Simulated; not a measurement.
Consider the following.

BiTeBr:
```xyz
3
Lattice="4.3476 0.0000 0.0000 -2.1738 3.7651 0.0000 0.0000 0.0000 7.2075" Properties=species:S:1:pos:R:3 pbc="T T T"
Bi     0.0000     0.0000     0.0368
Te     0.0000     2.5101     1.7777
Br     2.1738     1.2550     5.3929
```

This is the PBE-relaxed structure.

**Question.** All from DFT-PBE with PAW potentials, unless another level is named. Give the formation energy from the elements (no fitted shifts).

**Answer.** -0.51 eV/atom.

**Question.** Give the smallest direct gap on the standard path.

**Answer.** 1.45 eV.

**Question.** What about the band gap?

**Answer.** 1.34 eV (indirect).

**Question.** What about the valence-band maximum?

**Answer.** on the H–A line, 84 % of the way from H.

**Question.** Predict the conduction-band minimum.

**Answer.** at A.

Space group P3m1. The workflow started from a Materials Project entry (that database holds measured and hypothetical structures alike); the Crystallography Open Database copy checked does not list it. With Te and Br taken as one species the cell has the higher symmetry P-3m1, so it may be an ordered model of a mixed-site phase. Whether it is the stable phase at ambient conditions was not checked. The PBE relaxation kept the symmetry of its start; its stability against distortions is not shown here. A crystal of weakly bound layers computed without a dispersion correction: the cell and the soft elastic constants depend strongly on that. The references are the lowest solids computed at this level, not always the standard phases. Spin–orbit coupling is left out wherever it is not named.

Potentials: the later of the program's two PAW sets.
